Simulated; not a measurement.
Polymorphs of LiTaO₃, each relaxed with the unnamed program at the LDA level (PAW):

A: R3c
a = b = 5.073 Å, c = 13.659 Å, α = β = 90.00°, γ = 120.00°

| atom | site | symmetry | x | y | z |
|---|---|---|---|---|---|
| Li | 6a | 3. | 0.0000 | 0.0000 | 0.2955 |
| Ta | 6a | 3. | 0.0000 | 0.0000 | 0.0112 |
| O | 18b | 1 | 0.0439 | 0.3451 | 0.0812 |

B: P4mm
a = b = 3.894 Å, c = 3.961 Å, α = β = γ = 90.00°

| atom | site | symmetry | x | y | z |
|---|---|---|---|---|---|
| Ta | 1b | 4mm | 0.5000 | 0.5000 | 0.4058 |
| Li | 1a | 4mm | 0.0000 | 0.0000 | 0.1586 |
| O | 1b | 4mm | 0.5000 | 0.5000 | 0.8666 |
| O | 2c | 2mm. | 0.0000 | 0.5000 | 0.3375 |

C: P4/mbm
a = 5.318 Å, b = 5.318 Å, c = 3.887 Å, α = 90.00°, β = 90.00°, γ = 90.00°

| atom | site | symmetry | x | y | z |
|---|---|---|---|---|---|
| Li | 2c | m.mm | 0.0000 | 0.5000 | 0.5000 |
| Ta | 2a | 4/m.. | 0.0000 | 0.0000 | 0.0000 |
| O | 2b | 4/m.. | 0.5000 | 0.5000 | 0.5000 |
| O | 4g | m.2m | 0.1745 | 0.3255 | 0.0000 |

Question: Order them by energy per atom at 0 K (lowest first) at the level LDA.

Answer: A (+0 meV/atom), B (+100 meV/atom), C (+107 meV/atom)

Question: Give each one's gap.

Answer: A 3.82 eV; B 2.13 eV; C 2.40 eV.

Typed or built starts, not in the databases checked: B. Not the usual ambient phase: B; C. Unstable at this level: B; C. All cells were relaxed under the symmetry of their starts (and spin orders); stability against distortions was not tested throughout. Rows with no word on spin ran without spin polarisation. Spin–orbit coupling is left out wherever it is not named.

Energies hold the estimated change up to a 700 eV cutoff; steps of a few meV lie near the error of the meshes.

Potentials: the later of the program's two PAW sets.
